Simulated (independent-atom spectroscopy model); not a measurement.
X-ray reflectivity of SnO₂ / InP / CdTe / GaN

Calculated: specular X-ray reflectivity by Parratt recursion with Névot-Croce roughness and Henke factors; no beam divergence or background; θ is the grazing angle of incidence, not 2θ. Photon energy 17479.3 eV; layers from the top.

```
layer  density (g/cm³)  thickness (nm)  roughness of its top (nm)
 SnO₂             6.08            8.08                       0.17
  InP             4.73              10                        0.9
 CdTe             5.61            3.17                       0.23
  GaN             6.15       substrate                       0.84
```

```csv
θ (°),log₁₀ R
0.07,-0.01
0.09,-0.01
0.11,-0.02
0.13,-0.04
0.15,-0.50
0.17,-0.46
0.19,-0.93
0.21,-1.48
0.23,-1.56
0.25,-1.74
0.27,-2.15
0.29,-2.50
0.31,-2.45
0.33,-2.46
0.35,-2.57
0.37,-2.62
0.39,-2.63
0.41,-2.72
0.43,-2.91
0.45,-3.07
0.47,-3.10
0.49,-3.15
0.51,-3.32
0.53,-3.56
0.55,-3.56
0.57,-3.44
0.59,-3.43
0.61,-3.57
0.63,-3.75
0.65,-3.78
0.67,-3.71
0.69,-3.73
0.71,-3.86
0.73,-4.05
0.75,-4.12
0.77,-4.07
0.79,-4.05
0.81,-4.11
0.83,-4.23
0.85,-4.32
0.87,-4.32
0.89,-4.30
0.91,-4.31
0.93,-4.39
0.95,-4.50
0.97,-4.58
0.99,-4.57
1.01,-4.54
1.03,-4.57
1.05,-4.66
```

The reflectivity stays below one half from 0.15° on. Away from its ends the grid shows 7 minima deeper than 0.02 in log₁₀ R, and log₁₀ R is -4.7 at 1.05°.
